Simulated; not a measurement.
In DFT-r²SCAN with PAW potentials, Li3Sb in the cubic phase (Fm-3m; Li on 4b, Li on 8c, Sb on 4a) relaxes to a = 6.545 Å. Li on 4b has 6 nearest neighbours from 3.27 Å (octahedral); Li on 8c has 4 nearest neighbours from 2.83 Å (tetrahedral). Against the elements it lies at -729 meV/atom, with no fitted shifts.

It is gapped at this level: 1.10 eV (indirect). The valence maximum lies on the K–Γ line, 83 % of the way from K and the conduction minimum at X (3 equivalent valleys). The screened hybrid HSE06 puts the gap at 1.19 eV. Gap from r²SCAN with spin–orbit coupling: 0.91 eV. The electron mass is 0.27, 0.27, 0.75 mₑ (principal values). The hole mass is 0.14, 0.36, 4.0 mₑ (principal values).

An equation-of-state fit gives a bulk modulus of 33.7 GPa. Bader charges are Li +0.85 to +0.88, Sb -2.58 e.

The first step of the workflow began from a Materials Project structure, measured or hypothetical; the Crystallography Open Database files this formula in space group No. 225, but the cells were not matched. Whether it is the stable phase at ambient conditions was not checked. The cell was relaxed with r²SCAN under the symmetry of its start; whether a distortion lowers the energy is not shown. The references are the lowest solids computed at this level, not always the standard phases. Scalar-relativistic: spin–orbit coupling is off unless named, which matters more the heavier the elements.

Potentials: the later of the program's two PAW sets.
